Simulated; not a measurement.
Is this Li3LaTe stable against decomposition?

The calculation used DFT PBE, scalar-relativistic, plane waves, PAW. All cells share a 420 eV cutoff and Γ-centred k meshes spaced at most about 0.3 Å⁻¹ (about 0.25 or finer for metals, 2π included). No spin polarisation.

Energies over the elements count from the elements' standard structures at the same level, with no fitted energy shifts.

Temperature and zero-point effects are left out. Spin–orbit coupling, which can matter for Te, is left out. In LaTe Fm-3m an odd number of electrons in the primitive cell allows no gap without spin; a larger cell or a magnetic state could open one. The reference form of Te is held partly by dispersion forces, which this level lacks.

The competitors are the elements and 7 reference phases of this chemical system (from databases or known types, among them La2Te3, La3Te4, LaTe, LaTe2, LaTe3), relaxed at the same level; some compounds that the Crystallography Open Database lists aren't among them, so the margin is a lower bound.

The candidate was reached from: TlHPd3 type (Pm-3m).

```
CELL_PARAMETERS angstrom
5.13399 0.00000 0.00000
0.00000 5.13399 0.00000
0.00000 0.00000 5.13399
ATOMIC_POSITIONS crystal
Li 0.00000 0.50000 0.50000
Li 0.50000 0.50000 0.00000
Li 0.50000 0.00000 0.50000
La 0.00000 0.00000 0.00000
Te 0.50000 0.50000 0.50000
```

Task: Is it stable, and against what?

Result: Not stable. Its formation energy is -0.158 eV/atom. The lowest competing mixture at this composition is this:

```json
{"phase": "Li", "space group": "-", "source": "element", "share of atoms": "0.6000", "ΔE_f (eV/atom)": "-0.0036"}
{"phase": "LaTe", "space group": "Fm-3m (No. 225)", "source": "Materials Project", "share of atoms": "0.4000", "ΔE_f (eV/atom)": "-1.589"}
```

The lowest database cell of Li (-0.0036) lies slightly below the reference, hence the non-zero entry.

The mixture lies at -0.638 eV/atom, and the candidate lies at least 0.48 eV/atom above it. The candidate matches no cell in the subsets of the Crystallography Open Database and the Materials Project at hand. A phase this far over the hull is unlikely to be made. It has the antiperovskite type.
